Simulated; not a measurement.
SnPd₃ (Cu3Au type, Pm-3m) under volume change, plane-wave PAW PBE, scaled uniformly.

```
V (Å³/atom)  E − E(relaxed) (meV/atom)  P (GPa)
-----------  -------------------------  -------
14.994                            76.1    18.19
15.489                            31.5    10.93
15.983                             7.4     4.93
16.477                             0.0     0.00
16.972                             6.5    -4.07
17.466                            24.4    -7.42
17.960                            51.6   -10.16
```

Question: What does a third-order Birch–Murnaghan fit give for V₀, B₀ and B′?

Answer: V₀ = 16.48 Å³/atom, B₀ = 149 GPa, B′ = 5.5.

The workflow started from an entry of the Crystallography Open Database (COD), which files this formula under 2 space groups. Its standing as an ambient phase is unchecked. Symmetry was held in the PBE relaxation; its stability against distortions is not shown here. The run is not spin-polarised. Spin–orbit coupling is left out wherever it is not named.

Potentials: the later of the program's two PAW sets.
